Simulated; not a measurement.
ZrB$_{2}$:
```
ZrB2
1.0
   -1.71187     1.71187     3.13916
    1.71187    -1.71187     3.13916
    1.71187     1.71187    -3.13916
Zr B
1 2
Direct
  0.00000   0.00000   0.00000
  0.37581   0.37581   0.00000
  0.62419   0.62419   0.00000
```

Relaxed with PBEsol. Special points in fractions of this cell's reciprocal vectors: Γ (0.000, 0.000, 0.000); X (0.000, 0.000, 0.500); P (0.250, 0.250, 0.250); N (0.000, 0.500, 0.000); M (0.500, 0.500, -0.500); S (0.324, 0.676, -0.324); S0 (-0.324, 0.324, 0.324); R (-0.149, 0.149, 0.500); G (0.500, 0.500, -0.149).

Question: List the band energies nearest the Fermi level at these points for PBEsol (plane waves, PAW).

Answer: In eV from the Fermi level; about four levels below and three above (degenerate sets whole), none deeper than 8.9 eV; points with the same levels are listed once.

| k | below | above |
|---|---|---|
| Γ | -4.14 -0.40 -0.40 -0.14 | 0.74 1.31 1.31 |
| X | -3.08 -1.87 -1.64 -0.28 | 1.90 5.09 5.77 |
| P | -8.77 -3.48 -3.21 -3.21 | 0.64 0.78 0.78 |
| N | -6.02 -3.03 -2.42 -1.11 | 2.52 3.01 4.52 |
| M | -5.42 -1.14 -0.44 -0.44 | 0.39 3.29 3.46 3.46 |
| S | -4.96 -4.27 -2.13 -0.89 | 2.98 3.11 3.78 |
| R | -4.30 -3.01 -2.17 -1.26 | 0.29 2.18 4.43 |

Space group I4/mmm (MoSi2 or CaC2 type). The cell is a constructed one: a structure type filled with these elements; neither database checked (COD, Materials Project) lists it. It is not the phase usual at ambient conditions (space group No. 191). The cell was relaxed with PBEsol under the symmetry of its start; of distortions, only those at the zone centre were tested. No spin polarisation was allowed. Scalar-relativistic: spin–orbit coupling is off unless named, which matters more the heavier the elements.

Potentials: the earlier of the program's two PAW sets. The files were generated under PBE; for other functionals the program regenerates the frozen cores, and for LDA and PBEsol the local potential too.
